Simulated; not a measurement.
Si3Ge in space group P-4m2 (No. 115; Si on 2g, Si on 1a, Ge on 1c) at seven volumes, PBEsol (plane waves, PAW), shape and atoms relaxed at each. One row is withheld.

```tsv
V (Å³/atom)	P (GPa)
18.773	?
19.392	6.20
20.011	2.85
20.630	0.00
21.249	-2.43
21.868	-4.49
22.487	-6.24
```

Task: Fit the shown pressures and predict the withheld one.

Result: P = (3/2)B₀(x^(7/2) − x^(5/2))[1 + (3/4)(B′ − 4)(x − 1)] with x = (V₀/V)^(2/3). Least squares on the six rows gives V₀ = 20.629 Å³/atom, B₀ = 87.5 GPa, B′ = 4.40. At V = 18.773, x = 1.0649 and P = 10.16 GPa. The run itself gave 10.13 GPa.

The start of the workflow was typed in or built on a structure type; neither database checked (COD, Materials Project) lists it. Its standing as an ambient phase is unchecked. The PBEsol relaxation kept the symmetry of its start; of distortions, only those at the zone centre were tested.

Potentials: the earlier of the program's two PAW sets. The files were generated under PBE; for other functionals the program regenerates the frozen cores, and for LDA and PBEsol the local potential too.
